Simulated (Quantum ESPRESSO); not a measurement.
```xyz
12
Lattice="5.5520 0.0000 0.0000 0.0000 5.5520 0.0000 0.0000 0.0000 5.3871" Properties=species:S:1:pos:R:3 pbc="T T T"
C      0.0000     0.0000     0.0000
C      2.7760     0.0000     2.6936
C      2.7760     2.7760     0.0000
C      0.0000     2.7760     2.6936
O      0.6897     0.6598     0.6728
O      4.8624     4.8922     4.7143
O      2.0864     4.8922     3.3663
O      3.4657     0.6598     2.0208
O      3.4657     2.1162     4.7143
O      2.0864     3.4358     0.6728
O      4.8624     3.4358     2.0208
O      0.6897     2.1162     3.3663
```
The cell was made here from a computed Materials Project entry: strained by -2 % along the cube axis and by +1 % across it, atoms relaxed (PBE without dispersion, pw.x of a modified build of Quantum ESPRESSO, symmetry kept). The parent is CO2 in Pa-3; whether this form has been observed was not checked. Stability against distortions was not tested.

A lattice sum over point charges, one formal value an element (C +4, O -2), with no Sternheimer factor, costs far less than a self-consistent run. Taken along the main axis of each site's self-consistent tensor, it gives:

```
site                            V along that axis, point charges (a.u.)
------------------------------  ---------------------------------------
C (atoms 1, 2, 3, 4)                                             -0.710
O (atoms 5, 6, 7, 8, 9, 10, …)                                    0.713
```

How do the values of PBE PAW (JTH datasets; density from pw.x of Quantum ESPRESSO, gradients reconstructed from it by a script) compare?


```csv
site,"Vzz, PAW (a.u.)",PAW over point charges
C,-0.518,0.7
O,0.724,1.0
```
  Cores are frozen. Against all-electron runs on small test molecules, this scheme's |Vzz| missed by +9 % on C, −2 to +6 % on O.
